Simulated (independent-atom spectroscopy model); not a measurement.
Model calculation of the angle-resolved photoelectron peak ratio of a uniform film on a substrate, with effective attenuation lengths from TPP-2M inelastic mean free paths (nominal band gaps) corrected for elastic scattering by the single-scattering albedo, Dirac-Hartree-Slater cross sections, magic-angle geometry in the dipole approximation. Angles are from the surface normal. Film Ti (4.1 g/cm³) on GaN (6.15 g/cm³), photon energy 9251.7 eV, peaks Ti 1s (film) and Ga 2s (substrate).

Attenuation lengths: 6.62 nm for the film peak in the film, 11.4 nm for the substrate peak in the film and 9.61 nm in the substrate.

**Question.** The model is R = R∞·[1 − exp(−d/(L_f cos θ))]/exp(−d/(L_s cos θ)), with L_f and L_s the lengths of the film and substrate peaks in the film, and R∞ = 3.606 the ratio of the two bulk signals. How thick is the film?

| emission angle (°) | film/substrate ratio |
| --- | --- |
| 0 | 10.8 |
| 10 | 11.1 |
| 20 | 11.9 |
| 30 | 13.6 |
| 40 | 16.7 |
| 45 | 19.4 |
| 50 | 23.4 |
| 55 | 29.8 |

**Answer.** d = 14 nm. At normal emission 1 − exp(−d/L_f) = 0.879 and exp(−d/L_s) = 0.294, which gives R ≈ 10.8.
